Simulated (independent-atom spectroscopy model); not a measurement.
Calculated: specular X-ray reflectivity by Parratt recursion with Névot-Croce roughness and Henke factors; no beam divergence or background; θ is the grazing angle of incidence, not 2θ. Photon energy 8047.8 eV (λ = 1.5406 Å).

Q: A film of PbS lies on Si (density 2.33 g/cm³, roughness 0.4 nm). What thickness, density and surface roughness give this curve?

```
θ (°)  log₁₀ R
 0.08    -0.02
 0.11    -0.03
 0.14    -0.04
 0.17    -0.05
  0.2    -0.07
 0.23    -0.08
 0.26    -0.11
 0.29    -0.15
 0.32    -0.24
 0.35    -0.59
 0.38    -0.83
 0.41    -1.32
 0.44    -1.21
 0.47    -1.75
  0.5    -1.67
 0.53    -1.69
 0.56    -2.35
 0.59    -2.04
 0.62    -2.03
 0.65    -2.70
 0.68    -2.47
 0.71    -2.29
 0.74    -2.81
 0.77    -3.05
  0.8    -2.58
 0.83    -2.81
 0.86    -3.70
 0.89    -2.98
 0.92    -2.90
 0.95    -3.56
 0.98    -3.63
 1.01    -3.12
 1.04    -3.36
 1.07    -4.55
  1.1    -3.55
 1.13    -3.39
 1.16    -3.98
 1.19    -4.44
 1.22    -3.65
 1.25    -3.75
 1.28    -4.95
 1.31    -4.21
 1.34    -3.84
 1.37    -4.22
  1.4    -6.02
 1.43    -4.21
 1.46    -4.12
 1.49    -4.83
 1.52    -5.07
 1.55    -4.32
```

A: The curve was made with thickness 39.1 nm, density 6.82 g/cm³ and roughness 0.73 nm. In a fit the fringe spacing fixes the thickness, the fringe contrast, and the critical angle where the film's is the higher one, the density, and the decay at high angle the roughness. Three successive clear minima on this grid, from 1.28° to 1.52°, give λ/(2Δsin θ) ≈ 37 nm without a refraction correction.
